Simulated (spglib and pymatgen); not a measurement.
# CsCaH₃ in Pm-3m

Space group Pm-3m (No. 221); a = 4.6212 Å, b = 4.6212 Å, c = 4.6212 Å, α = 90.00°, β = 90.00°, γ = 90.00°

```json
[
 {"atom": "Cs", "site": "1a", "symmetry": "m-3m", "x": "0.0000", "y": "0.0000", "z": "0.0000"},
 {"atom": "Ca", "site": "1b", "symmetry": "m-3m", "x": "0.5000", "y": "0.5000", "z": "0.5000"},
 {"atom": "H", "site": "3c", "symmetry": "4/mm.m", "x": "0.0000", "y": "0.5000", "z": "0.5000"}
]
```

### Question
What layers does a cut along (211) meet, and what is the surface unit cell?

### Answer
Surface mesh 6.535 Å × 8.004 Å, angle 90.0°, area 52.31 Å². The stacking repeats (up to a lateral shift) every 1.887 Å. Layers (atoms within 0.1 Å grouped), per mesh:

| layer | height (Å) | atoms | gap to next (Å) |
|---|---|---|---|
| 1 | 0.00 | Ca Cs H | 0.94 |
| 2 | 0.94 | H2 | 0.94 |

The structure is the DFT-relaxed one (GGA, GGA+U or r2SCAN) of Materials Project entry mp-644203. Worked out with spglib and pymatgen to 0.01 Å.
